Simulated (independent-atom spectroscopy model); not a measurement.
X-ray fluorescence of K₂CoH₂S₂O₁₀

Material: K₂CoH₂S₂O₁₀, density 2.576 g/cm³ (from a DFT-relaxed cell). Calculated with the Sherman equation for a thick sample under monochromatic light: primary fluorescence only, ideal detector. Only a fixed set of main lines is modelled (Kα, Kβ; from Sc Lℓ, Lη, Lα, Lβ1-4,6,15, Lγ1-3; from Gd Mα and Mβ, which are rough), and Siegbahn partners within 80 eV are merged at their weighted mean. Lines under 1 keV or 0.3 % are left out.

Input settings:

```yaml
task: "xrf"
elements: ["K", "Co", "H", "S", "O"]
counts: [2, 1, 2, 2, 10]
density: 2.576   # g/cm^3
photon_energy: 17.479   # keV
incidence_angle: 45   # deg
take_off_angle: 45   # deg
```

Conditions: 17.479 keV photons, incidence 45°, take-off 45° from the surface.

| energy (keV) | assignment | relative intensity | depth (μm) |
| --- | --- | --- | --- |
| 2.307 | S Kα1,2 | 1.1 | 4.9 |
| 3.313 | K Kα1,2 | 5.3 | 7.2 |
| 3.590 | K Kβ1,3 | 0.76 | 8.9 |
| 6.925 | Co Kα1,2 | 100.0 | 27 |
| 7.649 | Co Kβ1,3 | 17.1 | 34 |

The depth is the 1/e sampling depth of each line in this geometry.

No peak is listed for H, O: its lines are not excited, lie outside the range or fall under the cut.
